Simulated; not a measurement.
CsCl (rock salt, Fm-3m), the unnamed program at the PBE level (PAW). The conduction-band minimum lies at Γ, with 1 equivalent valley. Second derivatives d²E/dk² of the lowest band at one valley (eV·Å²), along Cartesian directions:

```json
[
 {"direction": "[100]", "d²E/dk²": "18.04"},
 {"direction": "[010]", "d²E/dk²": "18.04"},
 {"direction": "[001]", "d²E/dk²": "18.04"},
 {"direction": "[110]", "d²E/dk²": "18.04"},
 {"direction": "[101]", "d²E/dk²": "18.04"},
 {"direction": "[011]", "d²E/dk²": "18.04"}
]
```

Problem. Find the principal effective masses, the density-of-states mass and the conductivity mass.

Solution. Off-diagonal terms follow from H_xy = H[110] − (H_xx + H_yy)/2, and m*/mₑ = 7.620 eV·Å² over each eigenvalue: 0.42, 0.42, 0.42. One valley's DOS mass (m₁m₂m₃)^(1/3) = 0.42, conductivity mass 3/(Σ 1/mᵢ) = 0.42 mₑ.

Problem. What effective density of states Nc follows at 300 K for parabolic valleys?

Solution. Nc = 2.509e19 × 1 × (0.42)^(3/2) ≈ 6.8e18 cm⁻³.

Problem. With the computed static dielectric constant 6.48 (mean of the diagonal), estimate a hydrogenic donor's binding energy and radius.

Solution. E = 13.606 eV × 0.42/6.48² ≈ 140 meV; a = 0.529 Å × ε/m* ≈ 8.2 Å. Semilocal masses tend to be too small where the gap is.

Problem. With ε∞ = 2.36 and ω_LO = 143 cm⁻¹, what Fröhlich coupling constant follows?

Solution. α = (1/ε∞ − 1/ε0) √(m* × 13.606 eV/ħω_LO) = 4.8.

The workflow started from a Materials Project entry (that database holds measured and hypothetical structures alike); the Crystallography Open Database files this formula in space group No. 225, but the cells were not matched. It is not the phase usual at ambient conditions (space group No. 221). Symmetry was held in the PBE relaxation; phonons on a q-mesh show no instability. Scalar-relativistic: spin–orbit coupling is off unless named, which matters more the heavier the elements.

Potentials: the later of the program's two PAW sets.
